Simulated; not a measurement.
GdMg₃:
```
GdMg3
1.0
    0.00000     3.66774     3.66774
    3.66774     0.00000     3.66774
    3.66774     3.66774     0.00000
Gd Mg
1 3
Cartesian
  0.00000   0.00000   0.00000
  3.66774   3.66774   3.66774
  1.83387   1.83387   1.83387
  5.50161   5.50161   5.50161
```
Starting moments (μB, in the order of the atoms Gd Mg Mg Mg): 7.6 0.0 0.0 0.0.

Relaxed with r²SCAN.

### Question
Tabulate the valence density and the electron localisation function along the shortest Gd–Mg contact (3.18 Å), the unnamed program at the r²SCAN level (PAW).

### Answer


```csv
distance from Gd (Å),density (e/Å³),ELF
0.32,10.62,0.61
0.48,7.38,0.81
0.64,4.21,0.84
0.79,2.06,0.78
0.95,0.94,0.62
1.11,0.43,0.36
1.27,0.22,0.17
1.43,0.14,0.11
1.59,0.11,0.15
1.75,0.10,0.24
1.91,0.10,0.26
2.06,0.11,0.12
2.22,0.13,0.04
2.38,0.25,0.10
2.54,1.17,0.32
2.70,5.41,0.44
2.86,14.91,0.36
```

The density is the valence pseudo-density with augmentation charge, so density and ELF within about 1 Å of a nucleus are not all-electron values.

Space group Fm-3m. The workflow started from an entry of the Crystallography Open Database (COD). Its standing as an ambient phase is unchecked. The r²SCAN relaxation kept the symmetry of its start; whether a distortion lowers the energy is not shown. Spin order of the final state: ferromagnetic, the only order run, not a proven ground state. The cell computed holds one magnetic atom, so no antiferromagnetic order was within reach. Caveat: open 4f shells can settle in a state that is not the lowest. Other orbital occupations within this spin state were not tried. No Hubbard U is applied. Spin–orbit coupling is left out wherever it is not named.

Potentials: the later of the program's two PAW sets.
